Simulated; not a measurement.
# Calculated with an electronic-structure code: NaAuF$_{6}$, settings compared

Launch command:

```bash
dft run input.yaml --threads 1 --pin off --max-ram 2560MiB --backend cpu --events-out ev --progress --plain --runs-dir out
```

input.yaml:

```yaml
crystal:
  lattice:
    - [3.561965, 2.056503, 2.317302]
    - [-3.561965, 2.056503, 2.317302]
    - [0.0, -4.113006, 2.317302]
  atoms:
    - { symbol: Na, position: [0.5, 0.5001, 0.5] }
    - { symbol: Au, position: [0.0, 0.0, 0.0] }
    - { symbol: F, position: [0.2787, 0.2787, 0.9493] }
    - { symbol: F, position: [0.9493, 0.2787, 0.2787] }
    - { symbol: F, position: [0.2787, 0.9493, 0.2787] }
    - { symbol: F, position: [0.0507, 0.7213, 0.7213] }
    - { symbol: F, position: [0.7213, 0.7213, 0.0507] }
    - { symbol: F, position: [0.7213, 0.0507, 0.7213] }
  symmetry: { tolerance: 0.0003 }
kpoints:
  mp_grid: { grid: [4, 4, 4], shift: [0, 0, 0] }
magnetization:
  spin_polarized: false
scf:
  occupations: { method: gaussian, width: 0.0111 }
hamiltonian:
  pseudopotentials: { kind: paw }
  xc: r2scan
basis:
  ecutwfc: 500
output:
  forces: true
  stress: true
  eigenvalues: true
  write_density: true
  write_potential: true
  elf: true
  volumetric_format: npy
```

Origin of the cell: a known structure type with other elements, at an estimated volume, so it need not be a known compound.

Output of this run (shortened):

```
Warning: the atoms were moved onto the symmetric positions of the space group found under crystal.symmetry.tolerance 3.0e-4 (fractional; no operation is sought that the atoms, as they stand i […]
Pseudopotentials: kind: paw
Pseudopotential: Na, paw, valence charge 9, recommended cutoff 500 eV (meta_gga), Na.paw
Pseudopotential: Au, paw, valence charge 19, recommended cutoff 500 eV (meta_gga), Au.paw
Pseudopotential: F, paw, valence charge 7, recommended cutoff 500 eV (meta_gga), F.paw
Functional definition: r2SCAN
  exchange = r2scan_x(k0 = k0, k1 = k1, a1 = a1)
  correlation = r2scan_c
Crystal: 8 atoms, lattice volume = 101.848 Å³
Basis set: ecut = 500 eV, 2595 PW (Γ), exchange–correlation on 144×144×144 points (64 copies of the dense FFT grid, shifted against one another)
Bands: 43, of which v1, the nominal top of the filled ones, is band 35 counted from 1 (34 counted from 0)
[… 12 lines left out …]
Initial density: superposition of atomic densities (neutral atoms: chi_scale 0, normalization atom), corrected by the library's trained network
Functional: x = r2scan, c = r2scan; τ floored in thin density (d = 2e-4 eV/Å³)
SCF iter   1: F=—  HF=-19504.429544 eV  Δρ=8.58e-3  dr2=4.01e-2  dr2_τ=4.48e-1
SCF iter   2: F=—  HF=-19504.537627 eV  Δρ=4.25e-3  dr2=5.89e-3  dr2_τ=2.42e-3  defer=38
SCF iter   3: F=—  HF=-19504.539578 eV  Δρ=1.44e-3  dr2=1.14e-3  dr2_τ=2.40e-4  defer=38
SCF iter   4: F=—  HF=-19504.539741 eV  Δρ=3.35e-4  dr2=8.20e-5  dr2_τ=1.55e-5  defer=38
SCF iter   5: F=—  HF=-19504.539750 eV  Δρ=9.00e-5  dr2=6.03e-6  dr2_τ=1.32e-6  defer=38
SCF iter   6: F=—  HF=-19504.539755 eV  Δρ=2.21e-5  dr2=3.76e-7  dr2_τ=7.45e-8  defer=38
SCF iter   7: F=-19504.539755 eV  HF=-19504.539755 eV  Δρ=5.25e-6  dr2=2.80e-8  dr2_τ=3.56e-9
SCF 1 converged in 7 iterations: F = -19504.539755 eV  dr2 = 2.80e-8
SCF converged after 7 iterations
Free energy (F): -19504.539755 eV
Harris-Foulkes:  -19504.539755 eV  (|F-HF|=4.64e-9)
Internal energy: -19504.539755 eV  (E = F + TS)
E sigma→0 (E₀):  -19504.539755 eV
Fermi energy:    4.448345 eV
--- Per-component energies (eV) ---
  E_band       = -1049.650262
  E_kinetic    = 1976.700774
  E_local      = -8434.400639  (includes V_loc(G=0)·N_el)
  E_nonlocal   = 627.588543
  E_hartree    = 3298.916806
  E_xc         = -730.073622
  E_vxc        = -1058.525446  (∫ρ·V_xc dr)
  E_paw        = -11212.346420  (= ΣΔE_a)
  E_vpaw       = -835.720876  (= ΣTr[D̂ρ^β])
  E_aug_tail   = 0.007175  (compensation charges beyond the density's cutoff)
  E_vtau       = 76.862542  (kinetic-family band-sum trace: ∫τ·v_τ [+ j·A + Jᵃ·Aᵃ] dr)
  E_ewald      = -5030.541433
  E_core_change = -0.390940  (= ΣΔE_core)
  E_smearing   = -0.000000  (= −TS)
  Σ components = -19504.539755   (vs F -19504.539755, Δ=0.00e0)
--- Forces (eV/Å), atoms counted from 1 ---
  atom   1  Na     0.000000     0.000000    -0.000000
  atom   2  Au     0.000000     0.000000     0.000000
  atom   3  F      0.000000     3.608505     2.356591
  atom   4  F     -3.125057    -1.804253     2.356591
  atom   5  F      3.125057    -1.804253     2.356591
  atom   6  F      3.125057     1.804253    -2.356591
  atom   7  F     -0.000000    -3.608505    -2.356591
  atom   8  F     -3.125057     1.804253    -2.356591
  max |Σ_I F_I| component: 1.33e-15 eV/Å
--- Stress (GPa, compression-positive) ---
       22.914571      -0.000000       0.000000
       -0.000000      22.914571       0.000000
        0.000000      -0.000000      24.383504
  P = ⅓ Tr σ = 23.4042 GPa (234.042 kbar)
```

The same input was run again with these changes:

1. `hamiltonian.pseudopotentials` { kind: paw } → { kind: paw, source: jth }
2. `scf.occupations.width` 0.0111 → 0.01
3. `hamiltonian.pseudopotentials` { kind: paw } → { kind: nc, accuracy: standard }
4. `kpoints.mp_grid.grid` [4, 4, 4] → [6, 6, 6]; `kpoints.mp_grid.shift` [0, 0, 0] → [0.5, 0.5, 0.5]

```
 run        end  SCF iterations  P (GPa)  max force component (eV/Å)  moment (μB)  ΔE(σ→0) (meV/atom)
base  converged               7    23.40                       3.609            –                   0
   1  converged               9    28.14                       4.239            –                   –
   2  converged               7    23.40                       3.609            –                0.00
   3  converged               9    25.91                       4.091            –                   –
   4  converged               7    23.41                       3.609            –                0.02
```

Energies are compared only where functional, datasets, charge and starting cell are the same.

Caveats of the base run: no spin-orbit coupling, though heavy elements are present.

Run 1: the cutoff lies below the datasets' advice.
Run 3: the cutoff lies below the datasets' advice; the norm-conserving files were made for PBE, not for this functional.

The base run took 4.4 s of wall time on 1 CPU thread(s) of a shared host, from the program's own first density.
